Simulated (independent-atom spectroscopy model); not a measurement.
Calculated for a thin film: kinematic factor at the mean atomic weight, Rutherford cross section in the laboratory frame with L'Ecuyer screening, area = atoms × cross section. Energy loss, isotope splitting and nuclear resonances are left out, resolution is ideal, and atoms about as light as the ion give no peak. Conditions: 0.2 MeV ¹H ions, scattering angle 170°.

Question: Which composition gives this spectrum?

```tsv
energy (keV)	relative intensity
172.4	7.3
189.3	43.8
195.4	100.0
```

In this model the signal per atom, relative to the largest, is 0.0367 for the peak at 172.4, 0.219 for the peak at 189.3, 1.00 for the peak at 195.4.

A. Yb₇Al₅Ge₈
B. Yb₂AlGe₃
C. YbAl₂Ge₂
D. Yb₂Al₄Ge

Answer: C. Assignments: 172.4 Al, 189.3 Ge, 195.4 Yb. Intensity over signal per atom gives Al 7.3/0.0367 ≈ 200, Ge 43.8/0.219 ≈ 200, Yb 100.0/1.00 ≈ 100, in the ratio 2 : 2 : 1.
